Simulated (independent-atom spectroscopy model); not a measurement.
Simulated: refractive index n = 1 − δ + i β from Henke atomic scattering factors, independent atoms; the tables cover 30 eV to 30 keV.

The intended calculation: Ca₃Si₄Ir₄, density 8.151 g/cm³, photon energy 1740 eV.

Task: This was typed. What does the program do?

```yaml
formula: Ca4Si4Ir3
density: 8.151   # g/cm3
photon_energy: 1740   # eV
```

Result: It runs and returns δ = 3.455e-04, β = 5.787e-05. The atom counts were typed in reverse order, Ca₄Si₄Ir₃ for Ca₃Si₄Ir₄. The sound input gives δ = 3.238e-04 and β = 5.989e-05.
